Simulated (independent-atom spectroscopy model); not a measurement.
# Electron backscattering and penetration of Lu₂Al₃Co

Material: Lu₂Al₃Co, density 7.673 g/cm³ (from a DFT-relaxed cell). Monte Carlo simulation with 6000 electron tracks, free-atom Dirac elastic cross sections and the Joy-Luo stopping power; no straggling, secondaries or channelling.

Beam tilt 0° from the normal.

```
beam (keV)  backscatter coefficient  mean exit energy / beam energy  depth holding 99 % of tracks (nm)  median deposition depth (nm)  radius holding 90 % of exits (nm)
         2                     0.36                            0.72                                 42                            12                                 18
        30                     0.40                            0.74                               2400                           710                               1300
        50                     0.42                            0.75                               5600                          1600                               3000
```

Run: 2.3 s of CPU time on 1 thread of Intel(R) Xeon(R) Processor @ 2.60GHz (shared host), peak memory 0.87 GiB.
